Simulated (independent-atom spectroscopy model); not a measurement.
Simulated: specular X-ray reflectivity by Parratt recursion with Névot-Croce roughness and Henke factors; no beam divergence or background; θ is the grazing angle of incidence, not 2θ. Photon energy 8047.8 eV (λ = 1.5406 Å).

Task: A film of SnO₂ lies on InP (density 4.81 g/cm³, roughness 0.37 nm). What thickness, density and surface roughness give this curve?

(θ (°), log₁₀ R): (0.100, -0.02), (0.150, -0.04), (0.200, -0.06), (0.250, -0.09), (0.300, -0.22), (0.350, -0.57), (0.400, -0.92), (0.450, -1.31), (0.500, -1.71), (0.550, -2.06), (0.600, -2.24), (0.650, -2.29), (0.700, -2.32), (0.750, -2.39), (0.800, -2.52), (0.850, -2.70), (0.900, -2.92), (0.950, -3.12), (1.000, -3.25), (1.050, -3.27), (1.100, -3.26), (1.150, -3.26), (1.200, -3.30), (1.250, -3.39), (1.300, -3.53), (1.350, -3.70), (1.400, -3.85), (1.450, -3.93), (1.500, -3.94), (1.550, -3.91), (1.600, -3.90), (1.650, -3.92), (1.700, -3.99), (1.750, -4.10), (1.800, -4.24), (1.850, -4.36), (1.900, -4.43), (1.950, -4.44), (2.000, -4.42), (2.050, -4.40), (2.100, -4.42), (2.150, -4.47), (2.200, -4.56), (2.250, -4.66), (2.300, -4.77), (2.350, -4.84), (2.400, -4.86), (2.450, -4.85), (2.500, -4.83), (2.550, -4.84), (2.600, -4.88), (2.650, -4.95), (2.700, -5.03), (2.750, -5.12), (2.800, -5.19), (2.850, -5.22), (2.900, -5.22), (2.950, -5.21), (3.000, -5.22), (3.050, -5.25)

Result: The curve was made with thickness 9.48 nm, density 6 g/cm³ and roughness 0.18 nm. In a fit the fringe spacing fixes the thickness, the fringe contrast, and the critical angle where the film's is the higher one, the density, and the decay at high angle the roughness. Three successive clear minima on this grid, from 1.5° to 2.4°, give λ/(2Δsin θ) ≈ 9.8 nm without a refraction correction.
